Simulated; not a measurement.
YN (rock salt)

```
YN
1.0
    0.00000     2.45292     2.45292
    2.45292     0.00000     2.45292
    2.45292     2.45292     0.00000
Y N
1 1
Direct
  0.00000   0.00000   0.00000
  0.50000   0.50000   0.50000
```

The slice is a {100} plane (indices of the conventional cell) through the point (0.000, 0.000, 0.000) (fractional), spanned by u = [100] and v = [0 1 -1] in vectors of this cell: u (3.47 Å) and v (3.47 Å, at 90° to u). It covers one period; positions are fractions (u, v).

Method: PBE (plane waves to 420 eV, PAW, scalar-relativistic). k mesh 12×12×12. These are valence fields of a PAW run, semicore shells included where kept as valence: close to a nucleus they are smooth pseudo fields. The relaxation of YN began in P3_121 and ended in this group. YN is run without spin polarisation. YN was relaxed with its symmetry unable to fall.

Three fields on this plane, each scaled to ten steps between its own extremes (0 low, 9 high; the total valence density on a logarithmic scale, the potential cut 8 eV below its top; x marks points blanked near nuclei; v = 0 in the bottom row):

Map A
```
|xxxxxxxxxx0135788875310xxxxxxxxx|
|xxxxxxxxxx0146788876410xxxxxxxxx|
|xxxxxxxxx002568898865200xxxxxxxx|
|xxxxxxxxx003578999875300xxxxxxxx|
|xxxxxxxx00246899999864200xxxxxxx|
|xxxxxxxx01467899999876410xxxxxxx|
|xxxxxxx0035788xxxxx8875300xxxxxx|
|xxxxx0003567xxxxxxxxx7653000xxxx|
|xxx0001356xxxxxxxxxxxxx6531000xx|
|000002456xxxxxxxxxxxxxxx65420000|
|011234677xxxxxxxxxxxxxxx77643211|
|33456678xxxxxxxxxxxxxxxxx8766543|
|55667888xxxxxxxxxxxxxxxxx8887665|
|7778899xxxxxxxxxxxxxxxxxxx998877|
|8888999xxxxxxxxxxxxxxxxxxx999888|
|8889999xxxxxxxxxxxxxxxxxxx999988|
|8888999xxxxxxxxxxxxxxxxxxx999888|
|7778899xxxxxxxxxxxxxxxxxxx998877|
|55667888xxxxxxxxxxxxxxxxx8887665|
|33456678xxxxxxxxxxxxxxxxx8766543|
|011234677xxxxxxxxxxxxxxx77643211|
|000002456xxxxxxxxxxxxxxx65420000|
|xxx0001356xxxxxxxxxxxxx6531000xx|
|xxxxx0003567xxxxxxxxx7653000xxxx|
|xxxxxxx0035788xxxxx8875300xxxxxx|
|xxxxxxxx01467899999876410xxxxxxx|
|xxxxxxxx00246899999864200xxxxxxx|
|xxxxxxxxx003578999875300xxxxxxxx|
|xxxxxxxxx002568898865200xxxxxxxx|
|xxxxxxxxxx0146788876410xxxxxxxxx|
|xxxxxxxxxx0135788875310xxxxxxxxx|
|xxxxxxxxxx0035778775300xxxxxxxxx|
```

Map B
```
|xxxxxxxxxx7421000001247xxxxxxxxx|
|xxxxxxxxxx7421100011247xxxxxxxxx|
|xxxxxxxxx964322111223469xxxxxxxx|
|xxxxxxxxx864333333333468xxxxxxxx|
|xxxxxxxx97654444444445679xxxxxxx|
|xxxxxxxx87656666666665678xxxxxxx|
|xxxxxxx9776777xxxxx7776779xxxxxx|
|xxxxx9877778xxxxxxxxx8777789xxxx|
|xxx9877777xxxxxxxxxxxxx7777789xx|
|777666667xxxxxxxxxxxxxxx76666677|
|444445578xxxxxxxxxxxxxxx87554444|
|22233467xxxxxxxxxxxxxxxxx7643322|
|11123467xxxxxxxxxxxxxxxxx7643211|
|0012346xxxxxxxxxxxxxxxxxxx643210|
|0001346xxxxxxxxxxxxxxxxxxx643100|
|0001346xxxxxxxxxxxxxxxxxxx643100|
|0001346xxxxxxxxxxxxxxxxxxx643100|
|0012346xxxxxxxxxxxxxxxxxxx643210|
|11123467xxxxxxxxxxxxxxxxx7643211|
|22233467xxxxxxxxxxxxxxxxx7643322|
|444445578xxxxxxxxxxxxxxx87554444|
|777666667xxxxxxxxxxxxxxx76666677|
|xxx9877777xxxxxxxxxxxxx7777789xx|
|xxxxx9877778xxxxxxxxx8777789xxxx|
|xxxxxxx9776777xxxxx7776779xxxxxx|
|xxxxxxxx87656666666665678xxxxxxx|
|xxxxxxxx97654444444445679xxxxxxx|
|xxxxxxxxx864333333333468xxxxxxxx|
|xxxxxxxxx964322111223469xxxxxxxx|
|xxxxxxxxxx7421100011247xxxxxxxxx|
|xxxxxxxxxx7421000001247xxxxxxxxx|
|xxxxxxxxxx7421000001247xxxxxxxxx|
```

Map C
```
|xxxxxxxxxx3000000000003xxxxxxxxx|
|xxxxxxxxxx2000011100002xxxxxxxxx|
|xxxxxxxxx520001222100025xxxxxxxx|
|xxxxxxxxx310123454321013xxxxxxxx|
|xxxxxxxx42112467776421124xxxxxxx|
|xxxxxxxx21124689998642112xxxxxxx|
|xxxxxxx2112479xxxxx9742112xxxxxx|
|xxxxx4211247xxxxxxxxx7421124xxxx|
|xxx5321124xxxxxxxxxxxxx4211235xx|
|332111124xxxxxxxxxxxxxxx42111123|
|000001247xxxxxxxxxxxxxxx74210000|
|00001247xxxxxxxxxxxxxxxxx7421000|
|00002469xxxxxxxxxxxxxxxxx9642000|
|0001368xxxxxxxxxxxxxxxxxxx863100|
|0012479xxxxxxxxxxxxxxxxxxx974210|
|0012579xxxxxxxxxxxxxxxxxxx975210|
|0012479xxxxxxxxxxxxxxxxxxx974210|
|0001368xxxxxxxxxxxxxxxxxxx863100|
|00002469xxxxxxxxxxxxxxxxx9642000|
|00001247xxxxxxxxxxxxxxxxx7421000|
|000001247xxxxxxxxxxxxxxx74210000|
|332111124xxxxxxxxxxxxxxx42111123|
|xxx5321124xxxxxxxxxxxxx4211235xx|
|xxxxx4211247xxxxxxxxx7421124xxxx|
|xxxxxxx2112479xxxxx9742112xxxxxx|
|xxxxxxxx21124689998642112xxxxxxx|
|xxxxxxxx42112467776421124xxxxxxx|
|xxxxxxxxx310123454321013xxxxxxxx|
|xxxxxxxxx520001222100025xxxxxxxx|
|xxxxxxxxxx2000011100002xxxxxxxxx|
|xxxxxxxxxx3000000000003xxxxxxxxx|
|xxxxxxxxxx3000000000003xxxxxxxxx|
```

Task: Assign the maps to these fields: electron localisation function (ELF); valence electron density; electrostatic potential energy of an electron, from the cell's mean.

Result: A is the electrostatic potential energy of an electron, from the cell's mean; B is the valence electron density; C is the electron localisation function (ELF).
